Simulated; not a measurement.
An input:

Input:
```yaml
crystal:
  lattice:
    - [6.4807616454, 2.7345126147, 0.0]
    - [-6.4807616454, 2.7345126147, 0.0]
    - [-0.4819925733, 0.0, 6.3242216666]
  atoms:
    - { symbol: Sr, position: [0.2854484963, 0.7054739327, 0.7844383798] }
    - { symbol: Sr, position: [0.7054739327, 0.2854484963, 0.2155616202] }
    - { symbol: Sr, position: [0.9507246387, 0.9507246387, 0.0] }
    - { symbol: Se, position: [0.3952351186, 0.5962065444, 0.2757128416] }
    - { symbol: Se, position: [0.5962065444, 0.3952351186, 0.7242871584] }
    - { symbol: Cl, position: [0.1619992558, 0.8441574761, 0.3797687169] }
    - { symbol: Cl, position: [0.8441574761, 0.1619992558, 0.6202312831] }
    - { symbol: O, position: [0.8770022363, 0.5697692933, 0.8858441592] }
    - { symbol: O, position: [0.5697692933, 0.8770022363, 0.1141558408] }
    - { symbol: O, position: [0.3830932044, 0.1169437213, 0.8836220482] }
    - { symbol: O, position: [0.1169437213, 0.3830932044, 0.1163779518] }
    - { symbol: O, position: [0.5208130851, 0.570172997, 0.7603050613] }
    - { symbol: O, position: [0.570172997, 0.5208130851, 0.2396949387] }
kpoints:
  mp_grid: { grid: [6, 6, 5] }
basis: { xc_grid: 2 }
hamiltonian:
  xc: lda
  pseudopotentials: { kind: paw }
scf:
  occupations: { method: gaussian, width: 0.01 }
relax:
  f_tol: 0.002
  max_steps: 60
  cell: { stress_tol: 0.015 }
output: { eigenvalues: true }
```

**Question.** How many symmetry operations and irreducible k-points will the run report?

**Answer.** 2 operations, 55 of 180 k-points.

**Question.** With a cutoff of 420 eV, how many plane waves at Γ?

**Answer.** About 4367; the count shifts slightly as the cell relaxes.

It took roughly 9 core-minutes on shared server cores.

Space group C2. The workflow started from a Materials Project entry (that database holds measured and hypothetical structures alike); the Crystallography Open Database copy checked does not list it. Whether it is the stable phase at ambient conditions was not checked. Symmetry was held in the LDA relaxation; whether a distortion lowers the energy is not shown.

Potentials: the later of the program's two PAW sets.

The program is a plane-wave DFT code.
